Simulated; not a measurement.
A run. Input:

Input:
```yaml
crystal:
  lattice:
    - [2.9834703825, 0.0, 0.0]
    - [-1.4917351912, 2.5837611427, 0.0]
    - [0.0, 0.0, 5.5682355544]
  atoms:
    - { symbol: Nb, position: [0.6666666667, 0.3333333333, 0.75] }
    - { symbol: Nb, position: [0.3333333333, 0.6666666667, 0.25] }
    - { symbol: N, position: [0.0, 0.0, 0.5] }
    - { symbol: N, position: [0.0, 0.0, 0.0] }
kpoints:
  mp_grid: { grid: [33, 33, 16] }
hamiltonian:
  xc: pbe
  pseudopotentials: { kind: paw }
scf:
  occupations: { method: fermi_dirac, width: 0.1 }
elastic: { mode: relaxed_ion, stencil: two_point, amplitude: 0.005, f_tol: 0.0005 }
```

Output (shortened):

```
Pseudopotential: Nb, paw, valence charge 13
Pseudopotential: N, paw, valence charge 5
Functional definition: PBE
Crystal: 4 atoms, lattice volume = 42.923 Å³
Basis set: ecut = 420 eV, 835 PW (Γ), exchange–correlation on 48×48×80 points (8 copies of the dense FFT grid, shifted against one another)
Bands: 22, of which v1, the nominal top of the filled ones, is band 18 counted from 1 (17 counted from 0)
Symmetry: 24 space group operations
Space group: P63/mmc (ITA 194), of the structure as read, at distance tolerance 3.5e-5 Å
k-points: 972 of 17424
automatic band count: the SCF goes on with 26 bands, as 22 were too few: the levels above may hold too much charge
SCF 1 converged in 10 iterations: F = -9877.055729 eV  dr2 = 1.02e-14
Crystal: 4 atoms, lattice volume = 42.709 Å³
Bands: 26, of which v1, the nominal top of the filled ones, is band 18 counted from 1 (17 counted from 0)
Symmetry: 8 space group operations
k-points: 2601 of 17424
SCF 2 converged in 10 iterations: F = -9877.053591 eV  dr2 = 2.26e-14
relax step   1: F+E_penalty+E_count = -9877.05359080 eV  Δ(F+E_penalty+E_count) = +0.000e0 eV  max|allowed force component| = 1.268e-2 eV/Å  Δτ_max = 0.0000 Å  (10 SCF iters, accepted)
Crystal: 4 atoms, lattice volume = 42.709 Å³
SCF 3 converged in 7 iterations: F = -9877.053604 eV  dr2 = 9.02e-14
relax step   2: F+E_penalty+E_count = -9877.05360352 eV  Δ(F+E_penalty+E_count) = -1.272e-5 eV  max|allowed force component| = 6.086e-3 eV/Å  Δτ_max = 0.0007 Å  (7 SCF iters, accepted)
Crystal: 4 atoms, lattice volume = 42.709 Å³
SCF 4 converged in 8 iterations: F = -9877.053607 eV  dr2 = 3.42e-15
relax step   3: F+E_penalty+E_count = -9877.05360733 eV  Δ(F+E_penalty+E_count) = -3.811e-6 eV  max|allowed force component| = 3.181e-6 eV/Å  Δτ_max = 0.0006 Å  (8 SCF iters, accepted)
Crystal: 4 atoms, lattice volume = 42.709 Å³
SCF 5 converged in 8 iterations: F = -9877.053607 eV  dr2 = 6.34e-14
Crystal: 4 atoms, lattice volume = 43.138 Å³
SCF 6 converged in 9 iterations: F = -9877.053940 eV  dr2 = 9.18e-14
relax step   1: F+E_penalty+E_count = -9877.05394014 eV  Δ(F+E_penalty+E_count) = +0.000e0 eV  max|allowed force component| = 1.088e-2 eV/Å  Δτ_max = 0.0000 Å  (9 SCF iters, accepted)
Crystal: 4 atoms, lattice volume = 43.138 Å³
SCF 7 converged in 7 iterations: F = -9877.053953 eV  dr2 = 1.14e-14
relax step   2: F+E_penalty+E_count = -9877.05395273 eV  Δ(F+E_penalty+E_count) = -1.259e-5 eV  max|allowed force component| = 3.668e-4 eV/Å  Δτ_max = 0.0011 Å  (7 SCF iters, accepted)
Crystal: 4 atoms, lattice volume = 43.138 Å³
SCF 8 converged in 11 iterations: F = -9877.053953 eV  dr2 = 5.17e-19
Crystal: 4 atoms, lattice volume = 42.709 Å³
SCF 9 converged in 9 iterations: F = -9877.053709 eV  dr2 = 6.11e-15
Crystal: 4 atoms, lattice volume = 43.138 Å³
SCF 10 converged in 6 iterations: F = -9877.053588 eV  dr2 = 2.82e-14
Crystal: 4 atoms, lattice volume = 42.923 Å³
Symmetry: 4 space group operations
k-points: 4505 of 17424
SCF 11 converged in 9 iterations: F = -9877.055088 eV  dr2 = 5.41e-15
relax step   1: F+E_penalty+E_count = -9877.05508795 eV  Δ(F+E_penalty+E_count) = +0.000e0 eV  max|allowed force component| = 4.534e-4 eV/Å  Δτ_max = 0.0000 Å  (9 SCF iters, accepted)
Crystal: 4 atoms, lattice volume = 42.923 Å³
SCF 12 converged in 11 iterations: F = -9877.055088 eV  dr2 = 1.34e-19
Crystal: 4 atoms, lattice volume = 42.923 Å³
SCF 13 converged in 9 iterations: F = -9877.055088 eV  dr2 = 5.38e-15
relax step   1: F+E_penalty+E_count = -9877.05508795 eV  Δ(F+E_penalty+E_count) = +0.000e0 eV  max|allowed force component| = 4.534e-4 eV/Å  Δτ_max = 0.0000 Å  (9 SCF iters, accepted)
Crystal: 4 atoms, lattice volume = 42.923 Å³
SCF 14 converged in 11 iterations: F = -9877.055088 eV  dr2 = 1.31e-19
SCF converged after 10 iterations
Free energy (F): -9877.055729 eV
Harris-Foulkes:  -9877.055729 eV  (|F-HF|=1.82e-12)
Internal energy: -9877.027942 eV  (E = F + TS)
E sigma→0 (E₀):  -9877.041836 eV
Entropy (-TS):   -0.027787 eV (-6.947 meV/atom)
Fermi energy:    19.956233 eV
--- Per-component energies (eV) ---
  E_band       = -30.810354
  E_kinetic    = 1055.266226
  E_local      = -1462.412921  (includes V_loc(G=0)·N_el)
  E_nonlocal   = 326.519068
  E_hartree    = 441.848994
  E_xc         = -474.170949
  E_vxc        = -582.804253  (∫ρ·V_xc dr)
  E_paw        = -6399.842811  (= ΣΔE_a)
  E_vpaw       = -251.076665  (= ΣTr[D̂ρ^β])
  E_aug_tail   = 0.000203  (compensation charges beyond the density's cutoff)
  E_ewald      = -3364.235751
  E_smearing   = -0.027787  (= −TS)
  E_closure    = 0.000000  (closes the sum)
  Σ components = -9877.055729   (vs F -9877.055729, Δ=0.00e0)
--- Forces (eV/Å), atoms counted from 1 ---
  atom   1  Nb     0.00000000     0.00000000     0.00000000
  atom   2  Nb     0.00000000     0.00000000     0.00000000
  atom   3  N      0.00000000     0.00000000     0.00000000
  atom   4  N      0.00000000     0.00000000     0.00000000
  max |Σ_I F_I| component: 1.85e-17 eV/Å
--- Stress (GPa, compression-positive) ---
        0.114494       0.000000       0.000000
        0.000000       0.114494       0.000000
        0.000000       0.000000      -0.061335
  P = ⅓ Tr σ = 0.0559 GPa (0.559 kbar)
--- Band table (eV; the first three rows and the last of 972) ---
  k-point 0: bands = ["-36.1172", "-36.0426", "-12.8005", "-12.0235", "-11.6636", "-11.6636", "-11.6279", "-11.6279", "2.6125", "5.0466", "11.2303", "14.8084", "14.8084", "15.8991", "15.8991", "17.1024", "17.2127", "18.8997", "18.8997", "20.2691", "20.2691", …
  k-point 1: bands = ["-36.1165", "-36.0434", "-12.7936", "-12.0315", "-11.6633", "-11.6633", "-11.6282", "-11.6282", "2.6320", "5.0158", "11.2726", "14.8123", "14.8123", "15.8746", "15.8746", "16.6927", "17.6018", "18.9442", "18.9442", "20.2911", "20.2911", …
  k-point 2: bands = ["-36.1144", "-36.0455", "-12.7729", "-12.0552", "-11.6622", "-11.6622", "-11.6292", "-11.6292", "2.6903", "4.9261", "11.3962", "14.8243", "14.8243", "15.8065", "15.8065", "16.2176", "18.0163", "19.0719", "19.0719", "20.3550", "20.3550", …
  k-point 971: bands = ["-35.9233", "-35.9233", "-12.4303", "-12.4303", "-12.4155", "-12.4155", "-12.0399", "-12.0399", "4.4258", "4.4258", "12.1359", "12.1359", "13.9378", "13.9378", "15.0236", "15.0236", "19.2976", "19.2976", "21.6147", "21.6147", …
--- Elastic constants: 3 strain directions × 2 members + reference (group order 24) ---
  dense FFT box of the reference and of every strained cell: 24×24×40
  strains applied: 11, 33, 23; error gains …
  C = ∂σ_k/∂η_j (tension-positive GPa; Voigt order 11 22 33 23 13 12):
       581.055    204.190    161.763      0.000      0.000      0.000
       204.190    581.055    161.763      0.000      0.000      0.000
       161.542    161.542    621.094      0.000      0.000      0.000
         0.000      0.000      0.000    191.277      0.000      0.000
         0.000      0.000      0.000      0.000    191.277      0.000
         0.000      0.000      0.000      0.000      0.000    188.432
  reference stress σ⁰ (GPa):     -0.114     -0.114      0.061      0.000      0.000      0.000
  moduli (Voigt/Reuss/Hill, GPa): K = 315.36/315.35/315.35   G = 197.91/196.73/197.32   E = 489.81   ν = 0.241
  mechanically stable: yes (min eigenvalue of sym C = 188.43 GPa)
  strain η (Voigt 11):  stress-route row diagonal C_11 = 581.06 GPa, energy-path curvature d²(F+E_count+ΔE)/dδ²/Ω₀ = 581.04 GPa
         δ    σ_11 (GPa)             F (eV)   n_scf  n_hpsi   n_pw
    -5.000e-3      -3.0651       -9877.0536073       8  985993    861   relax 3 steps, max|allowed force component| 3.18e-6 eV/Å
     5.000e-3       2.7455       -9877.0539527      11  1163151    862   relax 2 steps, max|allowed force component| 3.67e-4 eV/Å
  strain η (Voigt 33):  stress-route row diagonal C_33 = 621.09 GPa, energy-path curvature d²(F+E_count+ΔE)/dδ²/Ω₀ = 621.07 GPa
         δ    σ_33 (GPa)             F (eV)   n_scf  n_hpsi   n_pw
    -5.000e-3      -3.0809       -9877.0537090       9  455647    855   relax 0 steps, max|allowed force component| 1.85e-17 eV/Å
     5.000e-3       3.1300       -9877.0535881       6  353767    864   relax 0 steps, max|allowed force component| 3.47e-17 eV/Å
  strain η (Voigt 23):  stress-route row diagonal C_44 = 191.28 GPa, energy-path curvature d²(F+E_count+ΔE)/dδ²/Ω₀ = 191.30 GPa
         δ    σ_23 (GPa)             F (eV)   n_scf  n_hpsi   n_pw
    -5.000e-3      -0.9564       -9877.0550880      11  2022391    862   relax 1 steps, max|allowed force component| 4.53e-4 eV/Å
     5.000e-3       0.9564       -9877.0550880      11  2021984    862   relax 1 steps, max|allowed force component| 4.53e-4 eV/Å
```

Cost: about 40 core-minutes (a rough figure) on shared cores.

Space group P6_3/mmc (NiAs type). The first step of the workflow began from a Materials Project structure, measured or hypothetical; the Crystallography Open Database files this formula in space group No. 194, but the cells were not matched. It is not the phase usual at ambient conditions (space group No. 225). Symmetry was held in the PBE relaxation; of distortions, only those at the zone centre were tested. No spin polarisation was allowed. As this level gives no gap, shear constants depend on the k-mesh and smearing (Fermi–Dirac, 0.1 eV here). Scalar-relativistic: spin–orbit coupling is off unless named, which matters more the heavier the elements.

Potentials: the later of the program's two PAW sets.

The program is a plane-wave DFT code.
